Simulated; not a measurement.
BaAl4:
```yaml
crystal:
  lattice:
    - [-2.28442, 2.28442, 5.66606]
    - [2.28442, -2.28442, 5.66606]
    - [2.28442, 2.28442, -5.66606]
  atoms:
    - { symbol: Ba, position: [0.00000, 0.00000, 0.00000] }
    - { symbol: Al, position: [0.25000, 0.75000, 0.50000] }
    - { symbol: Al, position: [0.75000, 0.25000, 0.50000] }
    - { symbol: Al, position: [0.38112, 0.38112, 0.00000] }
    - { symbol: Al, position: [0.61888, 0.61888, 0.00000] }
```

Relaxed with PBE. Special points in fractions of this cell's reciprocal vectors: Γ (0.000, 0.000, 0.000); X (0.000, 0.000, 0.500); P (0.250, 0.250, 0.250); N (0.000, 0.500, 0.000); M (0.500, 0.500, -0.500); S (0.291, 0.709, -0.291); S0 (-0.291, 0.291, 0.291); R (-0.081, 0.081, 0.500); G (0.500, 0.500, -0.081).

Task: List the band energies nearest the Fermi level at these points for plane-wave PAW PBE.

Result: In eV from the Fermi level; about four levels below and three above (degenerate sets whole), none deeper than 8.9 eV; points with the same levels are listed once.

```tsv
k	below	above
Γ	-2.21 -2.21 -1.62 -0.47	0.69 0.69 1.06
X	-4.97 -2.85 -1.81 -1.44	1.07 2.04 2.15
P	-5.11 -2.55 -1.61 -1.61	0.11 2.63 2.63
N	-1.32 -0.42 -0.41 -0.09	1.00 1.01 1.19
M	-1.98 -1.98 -0.35 -0.15	0.95 0.95 1.70
S	-1.92 -1.46 -1.19 -0.07	0.17 0.89 1.52
R	-4.06 -2.90 -1.73 -1.54	0.94 2.07 2.14
```

Space group I4/mmm. The workflow started from a Materials Project entry (that database holds measured and hypothetical structures alike); the Crystallography Open Database copy checked does not list it. Its standing as an ambient phase is unchecked. The cell was relaxed with PBE under the symmetry of its start; its stability against distortions is not shown here. Scalar-relativistic: spin–orbit coupling is off unless named, which matters more the heavier the elements.

Potentials: the later of the program's two PAW sets.
